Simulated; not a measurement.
Input file for the program:

Input:
```yaml
crystal:
  lattice:
    - [2.729189414, 1.5756982428, 4.5346863065]
    - [-2.729189414, 1.5756982428, 4.5346863065]
    - [0.0, -3.1513964857, 4.5346863065]
  atoms:
    - { symbol: Ca, position: [0.2788785487, 0.2788785487, 0.2788785487] }
    - { symbol: Ca, position: [0.7788785487, 0.7788785487, 0.7788785487] }
    - { symbol: Ti, position: [0.0178866555, 0.0178866555, 0.0178866555] }
    - { symbol: Ti, position: [0.5178866555, 0.5178866555, 0.5178866555] }
    - { symbol: O, position: [0.7483840195, 0.1800522388, 0.3250885376] }
    - { symbol: O, position: [0.3250885376, 0.7483840195, 0.1800522388] }
    - { symbol: O, position: [0.1800522388, 0.3250885376, 0.7483840195] }
    - { symbol: O, position: [0.8250885376, 0.6800522388, 0.2483840195] }
    - { symbol: O, position: [0.2483840195, 0.8250885376, 0.6800522388] }
    - { symbol: O, position: [0.6800522388, 0.2483840195, 0.8250885376] }
kpoints:
  mp_grid: { grid: [6, 6, 6] }
  band_path:
    path:
      - [[0.0, 0.0, 0.0], [0.5, 0.5, 0.5], [0.7528399201, 0.2471600799, 0.5]]  # Γ-T-H_2
      - [[0.5, -0.2471600799, 0.2471600799], [0.5, 0.0, 0.0], [0.0, 0.0, 0.0], [0.3735800399, -0.3735800399, 0.0]]  # H_0-L-Γ-S_0
      - [[0.6264199601, 0.0, 0.3735800399], [0.5, 0.0, 0.5], [0.0, 0.0, 0.0]]  # S_2-F-Γ
      - [VBM, CBM]
    npoints: 16
basis: { xc_grid: 2 }
hamiltonian:
  xc: pbe
  pseudopotentials: { paw: { folder: ./paw }, kind: paw }
scf:
  n_extra_bands: 20
  convergence: { dr2_threshold: 0.0000000001 }
  occupations: { method: fixed }
checkpoint: { write: static.run }
output:
  forces: true
  stress: true
  eigenvalues: true
  cutoff_correction: 700 eV
  dos:
    e_range: [-15.0, 12.0]
    de: 0.05
    nscf_kmesh: { grid: [10, 10, 10] }
    projected: { site_lists: { cell: [Ca, O, Ti] } }
```

Output (shortened):

```
Pseudopotential: Ca, paw, valence charge 10
Pseudopotential: Ti, paw, valence charge 12
Pseudopotential: O, paw, valence charge 6
Functional definition: PBE
Crystal: 10 atoms, lattice volume = 117.005 Å³
Basis set: ecut = 420 eV, 2265 PW (Γ), exchange–correlation on 80×80×80 points (8 copies of the dense FFT grid, shifted against one another)
Bands: 60, of which v1, the nominal top of the filled ones, is band 40 counted from 1 (39 counted from 0)
Symmetry: 6 space group operations
Space group: R3c (ITA 161), of the structure as read, at distance tolerance 4.9e-5 Å
k-points: 32 of 216 (time reversal used)
SCF iter   1: F=—  HF=-12055.430917 eV  |F-HF|=—  |Δ(HF+E_count)|=         —  Δρ=6.01e-2  dr2=4.78e0  ethr=3.10e-3  ⟨swp⟩=4.4  Hψ=6493  notcnv=0  defer=454
preconditioner: auto → Resta (q_TF=auto, 2.561 Å⁻¹)
SCF iter   2: F=—  HF=-12054.387553 eV  |F-HF|=—  |Δ(HF+E_count)|=    1.04e0  Δρ=2.99e-2  dr2=1.10e0  ethr=3.10e-3  ⟨swp⟩=2.0  Hψ=3368  notcnv=0  defer=456
SCF iter   3: F=—  HF=-12054.269290 eV  |F-HF|=—  |Δ(HF+E_count)|=   1.18e-1  Δρ=1.27e-2  dr2=2.09e-1  ethr=1.37e-3  ⟨swp⟩=2.4  Hψ=2886  notcnv=0  defer=554
SCF iter   4: F=—  HF=-12054.284477 eV  |F-HF|=—  |Δ(HF+E_count)|=   1.52e-2  Δρ=1.09e-2  dr2=1.25e-1  ethr=2.62e-4  ⟨swp⟩=3.0  Hψ=2483  notcnv=0  defer=571
SCF iter   5: F=—  HF=-12054.270886 eV  |F-HF|=—  |Δ(HF+E_count)|=   1.36e-2  Δρ=2.04e-3  dr2=4.82e-3  ethr=1.56e-4  ⟨swp⟩=2.0  Hψ=2117  notcnv=0  defer=564
SCF iter   6: F=—  HF=-12054.272875 eV  |F-HF|=—  |Δ(HF+E_count)|=   1.99e-3  Δρ=5.46e-4  dr2=3.74e-4  ethr=6.03e-6  ⟨swp⟩=2.0  Hψ=2105  notcnv=0  defer=576
SCF iter   7: F=—  HF=-12054.273191 eV  |F-HF|=—  |Δ(HF+E_count)|=   3.15e-4  Δρ=7.97e-5  dr2=8.60e-6  ethr=4.68e-7  ⟨swp⟩=2.0  Hψ=2687  notcnv=0  defer=555
SCF iter   8: F=—  HF=-12054.273194 eV  |F-HF|=—  |Δ(HF+E_count)|=   3.54e-6  Δρ=1.39e-5  dr2=2.43e-7  ethr=1.07e-8  ⟨swp⟩=2.0  Hψ=2432  notcnv=0  defer=466
SCF iter  11: F=-12054.273191 eV  HF=-12054.273191 eV  |F-HF|=3.27e-11  |Δ(HF+E_count)|=  3.44e-10  Δρ=2.72e-7  dr2=8.84e-11  ethr=1.00e-12  ⟨swp⟩=12.5  Hψ=11237  notcnv=0
SCF 1 converged in 11 iterations: F = -12054.273191 eV  dr2 = 8.84e-11
NSCF: frozen V_eff on 32 k-points
NSCF: frozen V_eff on 32 k-points
NSCF: frozen V_eff on 32 k-points
NSCF: frozen V_eff on 32 k-points
NSCF: frozen V_eff on 20 k-points
NSCF: frozen V_eff on 5 k-points
NSCF: frozen V_eff on 15 k-points
NSCF: frozen V_eff on 9 k-points
NSCF: frozen V_eff on 10 k-points
NSCF: frozen V_eff on 4 k-points
NSCF: frozen V_eff on 10 k-points
NSCF: frozen V_eff on 4 k-points
NSCF: frozen V_eff on 132 k-points
NSCF: frozen V_eff on 116 k-points
SCF converged after 11 iterations
Free energy (F): -12054.273191 eV
Harris-Foulkes:  -12054.273191 eV  (|F-HF|=3.27e-11)
Internal energy: -12054.273191 eV  (E = F + TS)
E sigma→0 (E₀):  -12054.273191 eV
Estimated correction to a cutoff of 700 eV: -0.026102 eV
Fermi energy:    8.383878 eV
--- Per-component energies (eV) ---
  E_band       = -583.632212
  E_kinetic    = 2082.034053
  E_local      = -5034.836183  (includes V_loc(G=0)·N_el)
  E_nonlocal   = 608.116337
  E_hartree    = 1834.915961
  E_xc         = -924.012833
  E_vxc        = -1165.009265  (∫ρ·V_xc dr)
  E_paw        = -4785.990717  (= ΣΔE_a)
  E_vpaw       = -743.773515  (= ΣTr[D̂ρ^β])
  E_aug_tail   = 0.004316  (compensation charges beyond the density's cutoff)
  E_ewald      = -5834.504125
  E_smearing   =  0.000000  (= −TS)
  E_closure    = 0.000000  (closes the sum)
  Σ components = -12054.273191   (vs F -12054.273191, Δ=0.00e0)
  [band-id]    e_kinetic+e_local+e_nonlocal+2·e_hartree+e_vxc+e_vpaw+e_augmentation_tail = -583.632335   (vs E_band -583.632212, Δ=-1.23e-4)
--- Forces (eV/Å), atoms counted from 1 ---
  atom   1  Ca     0.00000000     0.00000000    -0.00009139
  atom   2  Ca     0.00000000     0.00000000    -0.00009139
  atom   3  Ti     0.00000000     0.00000000    -0.00247181
  atom   4  Ti     0.00000000     0.00000000    -0.00247181
  atom   5  O     -0.00054231     0.00011840     0.00085410
  atom   6  O      0.00016862    -0.00052885     0.00085410
  atom   7  O      0.00037369     0.00041046     0.00085410
  atom   8  O     -0.00037369     0.00041046     0.00085410
  atom   9  O     -0.00016862    -0.00052885     0.00085410
  atom  10  O      0.00054231     0.00011840     0.00085410
  max |Σ_I F_I| component: 1.81e-6 eV/Å
--- Stress (GPa, compression-positive) ---
       -0.004914       0.000000       0.000000
        0.000000      -0.004914       0.000000
        0.000000       0.000000       0.004786
  P = ⅓ Tr σ = -0.0017 GPa (-0.017 kbar)
--- Band table (eV; the first three rows and the last of 32) ---
  k-point 0: bands = ["-47.5750", "-47.5711", "-29.5283", "-29.5066", "-23.9101", "-23.9101", "-23.8931", "-23.8524", "-23.8524", "-23.8353", "-10.7754", "-10.7754", "-10.7335", "-10.5943", "-10.5820", "-10.5820", "-8.5532", "-7.4755", "-7.4755", "-7.1791", …
  k-point 1: bands = ["-47.5747", "-47.5714", "-29.5269", "-29.5080", "-23.9067", "-23.9063", "-23.8892", "-23.8563", "-23.8562", "-23.8390", "-10.7871", "-10.7706", "-10.7131", "-10.6576", "-10.6009", "-10.5760", "-8.4043", "-7.4666", "-7.4560", "-7.2374", …
  k-point 2: bands = ["-47.5740", "-47.5721", "-29.5231", "-29.5120", "-23.8967", "-23.8959", "-23.8785", "-23.8670", "-23.8670", "-23.8495", "-10.8003", "-10.7703", "-10.7236", "-10.6809", "-10.6440", "-10.5995", "-8.0559", "-7.4522", "-7.4083", "-7.3622", …
  k-point 31: bands = ["-47.5731", "-47.5731", "-29.5175", "-29.5175", "-23.8815", "-23.8815", "-23.8815", "-23.8815", "-23.8643", "-23.8643", "-10.7375", "-10.7375", "-10.6918", "-10.6918", "-10.6918", "-10.6918", "-7.7853", "-7.7853", "-7.2918", "-7.2918", …
```

Cost: around 3 core-minutes (rough) on shared cores.

The start of the workflow was typed in or built on a structure type; neither database checked (COD, Materials Project) lists it. COD files the formula under space group No. 11, 62, 65, 140, 221, so this cell is another polymorph or a model. Whether it is the stable phase at ambient conditions was not checked. Symmetry was held in the PBE relaxation; whether a distortion lowers the energy is not shown. No spin polarisation was allowed.

Potentials: the earlier of the program's two PAW sets.

The program is a plane-wave DFT code.
